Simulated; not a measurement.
In the unnamed program at the HSE06 level (PAW), Li₃Sb in the hexagonal phase (P6_3/mmc; Li on 4f, Li on 2b, Sb on 2c) relaxes to a = 4.658 Å, c = 8.291 Å. Li on 4f has 4 nearest neighbours from 2.80 Å (tetrahedral); Li on 2b has 3 nearest neighbours from 2.69 Å (trigonal planar).

It is gapped at this level: 0.92 eV (indirect). The valence maximum lies at Γ and the conduction minimum at K (2 equivalent valleys).

The bulk modulus is 30.2 GPa. Bader charges are Li +0.85, Sb -2.55 e.

The workflow started from a Materials Project entry (that database holds measured and hypothetical structures alike); the Crystallography Open Database files this formula in space group No. 194, but the cells were not matched. Its standing as an ambient phase is unchecked. The cell was relaxed with HSE06 under the symmetry of its start; whether a distortion lowers the energy is not shown. The hybrid was solved on a coarse mesh, the path and, where they were found, the r²SCAN edge points; its band edges are the extreme levels among these. Scalar-relativistic: spin–orbit coupling is off unless named, which matters more the heavier the elements.

Potentials: the later of the program's two PAW sets.
